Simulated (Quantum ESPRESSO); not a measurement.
Band energies of InBi

```
CELL_PARAMETERS angstrom
      0.00000     3.36266     3.36266
      3.36266     0.00000     3.36266
      3.36266     3.36266     0.00000
ATOMIC_POSITIONS crystal
  In 0.00000 0.00000 0.00000
  Bi 0.75000 0.75000 0.75000
```

PBE (stringent potentials; pw.x of Quantum ESPRESSO, ONCV potentials, without SOC); path ΓXWKΓLUWLK,UX; energies in eV from the Fermi level.

| k (1/Å) | point | band 18 | band 19 | band 20 | band 21 | band 22 | band 23 | band 24 | band 25 |
|---|---|---|---|---|---|---|---|---|---|
| 0.00 | Γ | -14.50 | -11.51 | -1.71 | 0.13 | 0.13 | 0.13 | 2.98 | 2.98 |
| 0.35 |  | -14.50 | -11.19 | -3.40 | -0.81 | -0.81 | 1.64 | 2.04 | 4.42 |
| 0.70 |  | -14.50 | -10.49 | -5.19 | -1.79 | -1.79 | 1.24 | 1.75 | 6.75 |
| 0.93 | X | -14.50 | -10.24 | -5.65 | -2.00 | -2.00 | 1.24 | 1.38 | 7.71 |
| 1.05 |  | -14.50 | -10.24 | -5.64 | -2.09 | -2.07 | 1.45 | 1.59 | 7.15 |
| 1.40 | W | -14.51 | -10.23 | -5.56 | -2.55 | -2.40 | 3.34 | 3.55 | 4.08 |
| 1.73 | K | -14.50 | -10.26 | -5.55 | -2.78 | -1.67 | 1.50 | 3.54 | 5.73 |
| 1.83 |  | -14.50 | -10.32 | -5.46 | -2.86 | -1.47 | 1.60 | 4.44 | 5.22 |
| 2.13 |  | -14.50 | -10.74 | -4.74 | -2.20 | -0.69 | 1.54 | 4.05 | 4.16 |
| 2.43 |  | -14.50 | -11.28 | -3.15 | -0.77 | -0.06 | 0.86 | 3.09 | 3.26 |
| 2.72 | Γ | -14.50 | -11.51 | -1.71 | 0.13 | 0.13 | 0.13 | 2.98 | 2.98 |
| 3.03 |  | -14.50 | -11.27 | -3.24 | -0.25 | -0.25 | 0.40 | 3.48 | 3.48 |
| 3.43 |  | -14.50 | -10.63 | -5.31 | -0.80 | -0.80 | -0.01 | 3.85 | 3.85 |
| 3.53 | L | -14.50 | -10.59 | -5.42 | -0.82 | -0.82 | -0.03 | 3.85 | 3.85 |
| 3.76 |  | -14.50 | -10.50 | -5.40 | -2.01 | -1.08 | 1.22 | 3.59 | 4.43 |
| 4.10 | U | -14.50 | -10.26 | -5.55 | -2.78 | -1.67 | 1.50 | 3.54 | 5.73 |
| 4.43 | W | -14.51 | -10.23 | -5.56 | -2.55 | -2.40 | 3.34 | 3.55 | 4.08 |
| 4.72 |  | -14.50 | -10.38 | -5.43 | -2.57 | -1.56 | 2.11 | 3.44 | 5.04 |
| 5.00 |  | -14.50 | -10.57 | -5.41 | -1.22 | -0.87 | 0.39 | 3.75 | 3.96 |
| 5.09 | L | -14.50 | -10.59 | -5.42 | -0.82 | -0.82 | -0.03 | 3.85 | 3.85 |
| 5.26 |  | -14.50 | -10.54 | -5.41 | -1.64 | -0.96 | 0.84 | 3.63 | 4.16 |
| 5.50 |  | -14.50 | -10.35 | -5.45 | -2.70 | -1.43 | 1.60 | 4.10 | 5.17 |
| 5.67 | K | -14.50 | -10.26 | -5.55 | -2.78 | -1.67 | 1.50 | 3.54 | 5.73 |
| 5.67 | U | -14.50 | -10.26 | -5.55 | -2.78 | -1.67 | 1.50 | 3.54 | 5.73 |
| 6.00 | X | -14.50 | -10.24 | -5.65 | -2.00 | -2.00 | 1.24 | 1.38 | 7.71 |

A metal at this level: along this path bands 21, 22, 23 cross the Fermi level.

Spin-orbit coupling is left out; for elements this heavy it splits bands near the Fermi level.

Geometry relaxed with PBEsol.

The structure is a Materials Project entry; no match was found in the copy of COD used, and its stability was not checked.
